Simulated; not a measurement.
Question: Each is relaxed and computed with r²SCAN (plane waves, PAW). Which is the only one with a gap?
A. NiAsRh, P4/nmm (Ni on 2a, Rh on 2c, As on 2c)
B. Rb3AsF6, Fm-3m (Rb on 8c, Rb on 4b, As on 4a, F on 24e)
C. EuAgAs, P6_3/mmc (Eu on 2a, As on 2c, Ag on 2d)
D. NbCoAs, Pnma (Nb on 4c, Co on 4c, As on 4c)

Answer: B, Rb3AsF6, Fm-3m (Rb on 8c, Rb on 4b, As on 4a, F on 24e). Rb3AsF6: gap 4.59 eV (indirect); NbCoAs: metal; EuAgAs: metal; NiAsRh: metal. The 4f shell is in the valence, and the state reached may lie above the lowest one. Spin orders computed, not proven ground states: EuAgAs, P6_3/mmc (Eu on 2a, As on 2c, Ag on 2d) ferromagnetic. Standing as an ambient phase not checked: Rb3AsF6, Fm-3m (Rb on 8c, Rb on 4b, As on 4a, F on 24e); NbCoAs, Pnma (Nb on 4c, Co on 4c, As on 4c); EuAgAs, P6_3/mmc (Eu on 2a, As on 2c, Ag on 2d); NiAsRh, P4/nmm (Ni on 2a, Rh on 2c, As on 2c). Began spin-polarised and lost the moments: NiAsRh, P4/nmm (Ni on 2a, Rh on 2c, As on 2c). All cells were relaxed under the symmetry of their starts (and spin orders); stability against distortions was not tested throughout. Rows with no word on spin ran without spin polarisation. No Hubbard U is applied. Scalar-relativistic: spin–orbit coupling is off unless named, which matters more the heavier the elements.

Potentials: the later of the program's two PAW sets.
